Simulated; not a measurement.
Given:

InAgTe2:
```yaml
crystal:
  lattice:
    - [-3.26625, 3.26625, 6.41402]
    - [3.26625, -3.26625, 6.41402]
    - [3.26625, 3.26625, -6.41402]
  atoms:
    - { symbol: In, position: [0.50000, 0.50000, 0.00000] }
    - { symbol: In, position: [0.25000, 0.75000, 0.50000] }
    - { symbol: Te, position: [0.37500, 0.37484, 0.49984] }
    - { symbol: Te, position: [0.62516, 0.12500, 0.00016] }
    - { symbol: Te, position: [0.87500, 0.87516, 0.50016] }
    - { symbol: Te, position: [0.12484, 0.62500, 0.99984] }
    - { symbol: Ag, position: [0.00000, 0.00000, 0.00000] }
    - { symbol: Ag, position: [0.75000, 0.25000, 0.50000] }
```

This is the HSE06-relaxed structure.

Question: All from HSE06 (plane waves, PAW), unless another level is named. Give the band gap.

Answer: 0.98 eV (direct).

Question: Give the valence-band maximum.

Answer: at Γ.

Space group I-42d (chalcopyrite). The HSE06 relaxation kept the symmetry of its start. The run is not spin-polarised. The hybrid was solved on a coarse mesh, the path and, where they were found, the r²SCAN edge points; its band edges are the extreme levels among these. Spin–orbit coupling is left out wherever it is not named.

Potentials: the later of the program's two PAW sets.
